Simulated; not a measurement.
A starting guess for Ga2PN:

```xyz
4
Lattice="3.5078 0.0000 0.0000 -1.7539 3.0379 0.0000 0.0000 0.0000 5.7116" Properties=species:S:1:pos:R:3 pbc="T T T"
Ga     0.0000     0.0000     2.8505
Ga     1.7539     1.0126     5.7063
P      0.0000     0.0000     5.0029
N      1.7539     1.0126     2.1471
```

### Question
What pressure and largest force component does PBE in a plane-wave PAW code find here?

### Answer
11.6 GPa and 3.93 eV/Å.

### Question
Cell and atoms are relaxed under the start's symmetry. What changes?

### Answer
The volume grows by 6.0 % and the energy changes by -225 meV/atom; space group P3m1. Structure at the end of this first relaxation, on a coarse k-mesh:
```xyz
4
Lattice="3.5506 0.0000 0.0000 -1.7753 3.0749 0.0000 0.0000 0.0000 5.9098" Properties=species:S:1:pos:R:3 pbc="T T T"
Ga     0.0000     0.0000     2.7579
Ga     1.7753     1.0250     6.1410
P      0.0000     0.0000     5.1459
N      1.7753     1.0250     2.2071
```

The start of the workflow was typed in or built on a structure type; neither database checked (COD, Materials Project) lists it. Whether it is the stable phase at ambient conditions was not checked. The PBE relaxation kept the symmetry of its start; whether a distortion lowers the energy is not shown.

Potentials: the later of the program's two PAW sets.
